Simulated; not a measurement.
## TlF and its competing phases

Computed with DFT PBE, scalar-relativistic, plane waves, PAW. Settings: cutoff 420 eV, Γ-centred meshes spaced at most about 0.3 Å⁻¹ (2π included), Gaussian smearing. No spin polarisation.

Formation energies are uncorrected and refer to the elements' standard structures at the same level (F₂ as a molecule).

These are static total energies at zero pressure. Weakly bound directions are ill-defined at this level, which has no dispersion term (Pbcm), and this can change margins and order among such cells. These runs have no spin–orbit coupling, which can matter for Tl.

The competitors are the elements and 3 reference phases of this chemical system (from databases or known types: Tl3F, TlF, TlF3), relaxed at the same level; other known phases may be missing.

The candidate was reached from: ordered vacancies on the cation sites of antifluorite.

```cif
data_structure
_symmetry_space_group_name_H-M 'P 1'
_symmetry_Int_Tables_number 1
_cell_length_a 3.9549
_cell_length_b 3.9549
_cell_length_c 7.2691
_cell_angle_alpha 90.000
_cell_angle_beta 90.000
_cell_angle_gamma 90.000
_cell_volume 113.70
loop_
_atom_site_label
_atom_site_type_symbol
_atom_site_fract_x
_atom_site_fract_y
_atom_site_fract_z
_atom_site_occupancy
Tl1 Tl 0.50000 0.50000 0.25000 1
Tl2 Tl 0.50000 0.50000 0.75000 1
F1 F 0.00000 0.50000 0.00000 1
F2 F 0.50000 0.00000 0.50000 1
```

**Question.** Where does it stand against these competitors?

**Answer.** Not the lowest form: another structure of the same formula lies lower. Its formation energy is -1.608 eV/atom. The lowest competing phase at this composition is this:

| phase | space group | source | share of atoms | ΔE_f (eV/atom) |
| --- | --- | --- | --- | --- |
| TlF | Pbcm (No. 57) | Materials Project | 1.0000 | -1.731 |

The candidate lies 123 meV/atom above this phase. The candidate matches no cell in the subsets of the Crystallography Open Database and the Materials Project at hand. It is metastable at best. Whether it is a true minimum wasn't tested by phonons.
